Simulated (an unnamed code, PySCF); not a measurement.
**Question.** Find candidates with highest occupied level -13 to -9.7 eV (ωB97X/def2-TZVPD, PySCF); atomisation energy 570 to 760 kcal/mol (CCSD(T)/CBS(cc-pV(T+d)Z,cc-pV(Q+d)Z) + [CCSDT(Q) - CCSD(T)]/cc-pV(D+d)Z + core + X2C, the unnamed code); orbital gap 9.9 to 15 eV (ωB97X/def2-TZVPD, PySCF).

**Answer.** Several could match; two computed here: 

```json
[
 {"substance": "CH3NOSi (SMILES O=C=N[SiH3])", "highest occupied level": "-11.05 eV", "atomisation energy": "666.0 kcal/mol", "orbital gap": "12.50 eV", "conditions": "gas phase, geometry PBE0-D3(BJ)/def2-SVP; electronic, to ground-state atoms. No spin-orbit coupling"},
 {"substance": "H6OSi2 (SMILES [SiH3]O[SiH3])", "highest occupied level": "-11.14 eV", "atomisation energy": "699.0 kcal/mol", "orbital gap": "12.61 eV", "conditions": "gas phase, geometry PBE0-D3(BJ)/def2-SVP; electronic, to ground-state atoms. No spin-orbit coupling"}
]
```

Stability and synthesis are not judged here.
